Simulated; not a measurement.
Starting cell, Mg2Si (antifluorite type, space group Fm-3m):

```yaml
crystal:
  lattice:
    - [0.00000, 6.36442, 6.36442]
    - [3.18221, 3.18221, 6.36442]
    - [3.18221, 3.18221, 0.00000]
  atoms:
    - { symbol: Si, position: [0.00000, 0.00000, 0.00000] }
    - { symbol: Si, position: [0.50000, 0.00000, 0.00000] }
    - { symbol: Mg, position: [0.00000, 0.25000, 0.25000] }
    - { symbol: Mg, position: [0.50000, 0.25000, 0.25000] }
    - { symbol: Mg, position: [0.00000, 0.75000, 0.75000] }
    - { symbol: Mg, position: [0.50000, 0.75000, 0.75000] }
```

A phonon eigenvector at X = (0.5, 0.5, 0.0) is frozen into this cell: atom i moves by Q times the vector below, so Q is the largest atomic displacement, in Å. The cell is held. (q is in reciprocal vectors of the primitive cell; the cell shown is doubled to hold the pattern.)

```tsv
atom	x	y	z
Mg3	0.000	0.000	-1.000
Mg4	0.000	0.000	1.000
Mg5	0.000	0.000	-1.000
Mg6	0.000	0.000	1.000
```

Atoms not listed stay in place.

The numbers are results of PBE (plane waves to 420 eV, PAW, scalar-relativistic), not measurements. k mesh 9×9×9 (Γ-centred), Fermi-Dirac smearing 0.05 eV. The energy includes the smearing's −TS. Compression counts positive. Mg2Si was relaxed with its symmetry unable to fall. The PAW data are the program's earlier set. The zero of ΔE is the undisplaced structure.

| Q (Å) | ΔE (meV/cell) | P (GPa) | −dE/dQ from forces (eV/Å) |
|---|---|---|---|
| -0.180 | 132.1 | 0.51 | 1.473 |
| -0.150 | 91.7 | 0.35 | 1.225 |
| -0.120 | 58.6 | 0.23 | 0.978 |
| -0.090 | 32.9 | 0.13 | 0.733 |
| -0.060 | 14.6 | 0.06 | 0.488 |
| -0.030 | 3.7 | 0.01 | 0.244 |
| 0.000 | 0.0 | 0.00 | 0.000 |
| 0.030 | 3.7 | 0.01 | -0.244 |
| 0.060 | 14.6 | 0.06 | -0.488 |
| 0.090 | 32.9 | 0.13 | -0.733 |
| 0.120 | 58.6 | 0.23 | -0.978 |
| 0.150 | 91.7 | 0.35 | -1.225 |
| 0.180 | 132.1 | 0.51 | -1.473 |

Read from the data:

```
Property                                                                                                              Value
-----------------------------------------------------------  --------------------------------------------------------------
Energy at Q = 0.180 Å                                                                                        132.1 meV/cell
Space group of the distorted cell                                                    P4_2/nmc (No. 137), lowered from Fm-3m
Symmetry of the curve                                                                         even: the same for both signs
Shape of the curve                                           a single well with its minimum at or next to zero displacement
Harmonic wavenumber from the curvature (finite differences)                                                        151 cm⁻¹
Wavenumber by perturbation theory (DFPT, on another k mesh)                                                        151 cm⁻¹
```

The 13 points together took roughly 2.2 core-minutes.

(A displaced cell: forces are minus the slopes of the energy, force constants its curvatures, and phonons follow from these.)
